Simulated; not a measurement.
Phonons of a relaxed structure of ZnCu2SnS4 by density-functional perturbation theory (low response-accuracy setting, no LO–TO term) at the zone centre. These are PBE (plane waves to 420 eV, PAW, scalar-relativistic) values and carry that method's errors. Γ-centred k-mesh 8×8×8, Fermi–Dirac smearing 0.05 eV. The values are rounded to 5 cm⁻¹; in metals and narrow-gap cells they move by 10 % and more with mesh and smearing.

ZnCu₂SnS₄ is taken in the tetragonal space group I-4 (No. 82), Pearson symbol tI16. Conventional cell: a = b = 5.4693 Å, c = 10.9330 Å, α = β = γ = 90.00°. Cu1 on 2a is coordinated by 4 S at 2.320 Å (tetrahedral). Cu2 on 2c is coordinated by 4 S at 2.317 Å (tetrahedral). Zn on 2d is surrounded by 4 S at 2.368 Å (tetrahedral). Sn on 2b has 4 S at 2.474 Å (tetrahedral). S on 8g sees 2 Cu at 2.317–2.320 Å and 1 Zn at 2.368 Å and 1 Sn at 2.474 Å (tetrahedral). (Neighbours: up to the widest gap in distance over summed covalent radii, below 1.35, at either atom; cation-cation and far metal-metal contacts left out.)
(The calculation used a cell of 8 atoms; values per cell refer to that cell.)

Space group I-4 (No. 82).

Problem. Are there soft modes? Where, and how strong?

Solution. No instability shows at these points (nothing beyond 15i cm⁻¹, the threshold used here). Other wavevectors were not sampled, so this does not prove stability.

Problem. Give the phonon wavenumbers.

Solution. 
```tsv
q	wavenumbers (cm⁻¹; i marks imaginary)
Γ	0 (×3), 75 (×2), 85, 95 (×3), 145 (×2), 160, 225, 240 (×2), 270, 275 (×3), 295, 300, 305 (×2), 320
```

No spin polarisation in the result.
